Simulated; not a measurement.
LiHg:
```xyz
2
Lattice="3.2949 0.0000 0.0000 0.0000 3.2949 0.0000 0.0000 0.0000 3.2949" Properties=species:S:1:pos:R:3 pbc="T T T"
Li     1.6474     1.6474     1.6474
Hg     0.0000     0.0000     0.0000
```

Relaxed with r²SCAN. Special points in fractions of this cell's reciprocal vectors: Γ (0.000, 0.000, 0.000); X (0.000, 0.500, 0.000); M (0.500, 0.500, 0.000); R (0.500, 0.500, 0.500).

Task: List the band energies nearest the Fermi level at these points for r²SCAN in a plane-wave PAW code.

Result: In eV from the Fermi level; about four levels below and three above (degenerate sets whole), none deeper than 8.9 eV; … stands for higher levels left out; points with the same levels are listed once.

| k | below | above |
|---|---|---|
| Γ | -8.43 -8.43 -7.20 -7.20 -7.20 | 5.44 5.44 5.44 |
| X | -7.65 -7.65 -7.16 -4.93 -2.63 | 9.58 9.58 10.45 |
| M | -6.74 -2.02 -1.12 -1.12 | 5.75 11.05 … |
| R | -8.31 -8.31 -8.31 -6.72 -6.72 | 1.05 2.37 2.37 2.37 |

Space group Pm-3m (CsCl type). The first step of the workflow began from a Materials Project structure, measured or hypothetical; the Crystallography Open Database files this formula in space group No. 221, but the cells were not matched. Whether it is the stable phase at ambient conditions was not checked. The cell was relaxed with r²SCAN under the symmetry of its start; its stability against distortions is not shown here. Scalar-relativistic: spin–orbit coupling is off unless named, which matters more the heavier the elements.

Potentials: the later of the program's two PAW sets.
